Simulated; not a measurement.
Simulated powder pattern, Cu Kα, λ = 1.54184 Å (kinematic, ideal powder, no thermal factors, no anomalous dispersion; the 30 strongest lines at most, above 1 %, up to 2θ = 90°):

| 2θ (°) | d (Å) | I/Imax (%) |
|---|---|---|
| 27.45 | 3.250 | 100 |
| 31.80 | 2.814 | 19 |
| 45.58 | 1.990 | 60 |
| 54.03 | 1.697 | 44 |
| 56.65 | 1.625 | 4.9 |
| 66.44 | 1.407 | 9.5 |
| 73.31 | 1.291 | 18 |
| 75.54 | 1.259 | 6.2 |
| 84.28 | 1.149 | 20 |

The pattern belongs to a structure relaxed with the unnamed program at the LDA level (PAW).

**Question.** Pick the material that matches.
(A) BAs, Pnma (B on 4c, As on 4c)
(B) AlN, zinc blende
(C) BeTe, zinc blende
(D) AlAs, zinc blende

**Answer.** D, AlAs, zinc blende

**Question.** Give the lattice parameters.

**Answer.** a = 5.629 Å.

Space group F-43m (zinc blende). The LDA relaxation kept the symmetry of its start.

Potentials: the earlier of the program's two PAW sets. The files were generated under PBE; for other functionals the program regenerates the frozen cores, and for LDA and PBEsol the local potential too.
